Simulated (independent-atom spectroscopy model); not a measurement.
Calculated core-loss signals from Born partial cross sections, each subshell integrated from its own tabulated edge; fine structure, white lines and giant resonances are missing. Listed are K, p, d and f edges from 35 to 3200 eV; where a pair is split by more than 0.35 of the window only the lower edge is given, and overlap of windows is ignored. Conditions: 200 keV beam, collection semi-angle 10 mrad, window 200 eV.

Question: Every element of the compound shows at least one peak. Which elements are present, and in what ratio?

```tsv
edge (eV)	relative intensity
99	100.0
346	15.9
1839	0.096
```

In this model the signal per atom, relative to the largest, is 1.00 for the peak at 99, 0.159 for the peak at 346.

Answer: CaSi. Assignments: 99 Si L2,3, 346 Ca L2,3, 1839 Si K. Intensity over signal per atom gives Si 100.0/1.00 ≈ 100, Ca 15.9/0.159 ≈ 100, in the ratio 1 : 1.
